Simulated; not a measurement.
With the unnamed program at the PBEsol level (PAW), ZrGe2 in the orthorhombic phase (Cmcm; Zr on 4c, Ge on 4c, Ge on 4c) relaxes to a = 3.797 Å, b = 14.912 Å, c = 3.763 Å. Against the elements it lies at -0.70 eV/atom, with no fitted shifts.

Electronic character: metallic (no gap).

Bader charges are Zr +1.29, Ge -0.80 to -0.49 e.

The workflow started from a Materials Project entry (that database holds measured and hypothetical structures alike); the Crystallography Open Database files this formula in space group No. 63, but the cells were not matched. Whether it is the stable phase at ambient conditions was not checked. Symmetry was held in the PBEsol relaxation; whether a distortion lowers the energy is not shown. The run is not spin-polarised. The references are the lowest solids computed at this level, not always the standard phases. Spin–orbit coupling is left out wherever it is not named.

Potentials: the later of the program's two PAW sets.
